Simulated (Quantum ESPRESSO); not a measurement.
Field gradients of Ca(BH$_{4}$)$_{2}$ from PBE PAW (JTH datasets; density from pw.x of a modified build of Quantum ESPRESSO, gradients reconstructed from it by a script). The input of pw.x:

```
&CONTROL
  calculation = 'scf'
  prefix = 'x'
  pseudo_dir = './pseudo'
  outdir = './out'
  tprnfor = .true.
/
&SYSTEM
  ibrav = 0
  nat = 22
  ntyp = 3
  ecutwfc = 60
  ecutrho = 240
  occupations = 'fixed'
  nbnd = 28
/
&ELECTRONS
  conv_thr = 1e-11
/
ATOMIC_SPECIES
Ca 40.078 Ca.GGA_PBE-JTH.UPF
B 10.810 B.GGA_PBE-JTH.UPF
H 1.008 H.GGA_PBE-JTH.UPF
CELL_PARAMETERS angstrom
    7.048658700000     0.000000000000     0.000000000000
    0.000000000000     7.048658700000     0.000000000000
    0.000000000000     0.000000000000     4.274720800000
ATOMIC_POSITIONS crystal
Ca     0.000000000000     0.500000000000     0.500000000000
Ca     0.500000000000     0.000000000000     0.000000000000
B      0.801154485000     0.686110307600     0.000000000000
B      0.198845515000     0.313889692400     0.000000000000
B      0.313889692400     0.801154485000     0.500000000000
B      0.686110307600     0.198845515000     0.500000000000
H      0.628432231500     0.700130365500     0.000000000000
H      0.371567768500     0.299869634500     0.000000000000
H      0.299869634500     0.628432231500     0.500000000000
H      0.700130365500     0.371567768500     0.500000000000
H      0.870391587900     0.761689787200     0.768920032300
H      0.129608412100     0.238310212800     0.231079967700
H      0.238310212800     0.870391587900     0.268920032300
H      0.761689787200     0.129608412100     0.731079967700
H      0.129608412100     0.238310212800     0.768920032300
H      0.870391587900     0.761689787200     0.231079967700
H      0.761689787200     0.129608412100     0.268920032300
H      0.238310212800     0.870391587900     0.731079967700
H      0.827541718900     0.513554179900     0.000000000000
H      0.172458281100     0.486445820100     0.000000000000
H      0.486445820100     0.827541718900     0.500000000000
H      0.513554179900     0.172458281100     0.500000000000
K_POINTS automatic
4 4 5 0 0 0
```
The cell was made here from a computed Materials Project entry: strained by -2 % along the unique axis and by +1 % across it, atoms relaxed (PBE without dispersion, pw.x of Quantum ESPRESSO, symmetry kept). The parent is Ca(BH4)2 in P4₂/m; whether this form has been observed was not checked. Stability against distortions was not tested.

Vzz is the sum of three terms, each taken along its main axis: the smooth valence density, the ions (nucleus and frozen core) with the augmentation charges of all other spheres, and the all-electron minus smooth density in the atom's own sphere. The split hangs on the datasets.  Cores are frozen. Against all-electron runs on small test molecules, this scheme's |Vzz| missed by +19 % on B, −3 to +1 % on H. Ca had no test against all-electron runs.

```
site                                  smooth valence density  ions and other spheres  own sphere  Vzz (a.u.)
------------------------------------  ----------------------  ----------------------  ----------  ----------
Ca (atoms 1, 2)                                        0.047                  -0.044  (withheld)  (withheld)
B (atoms 3, 4, 5, 6)                                  -0.071                   0.087  (withheld)  (withheld)
H1 (atoms 7, 8, 9, 10)                                -0.346                   0.538  (withheld)  (withheld)
H2 (atoms 11, 12, 13, 14, 15, 16, …)                  -0.255                   0.434  (withheld)  (withheld)
H3 (atoms 19, 20, 21, 22)                             -0.196                   0.367  (withheld)  (withheld)
```

Problem. Complete the blanks.

Solution. 
- Ca (atoms 1, 2), own sphere: 0.160
- Ca (atoms 1, 2), Vzz (a.u.): 0.163
- B (atoms 3, 4, 5, 6), own sphere: 0.013
- B (atoms 3, 4, 5, 6), Vzz (a.u.): 0.029
- H1 (atoms 7, 8, 9, 10), own sphere: -0.001
- H1 (atoms 7, 8, 9, 10), Vzz (a.u.): 0.191
- H2 (atoms 11, 12, 13, 14, 15, 16, …), own sphere: -0.001
- H2 (atoms 11, 12, 13, 14, 15, 16, …), Vzz (a.u.): 0.178
- H3 (atoms 19, 20, 21, 22), own sphere: -0.001
- H3 (atoms 19, 20, 21, 22), Vzz (a.u.): 0.170
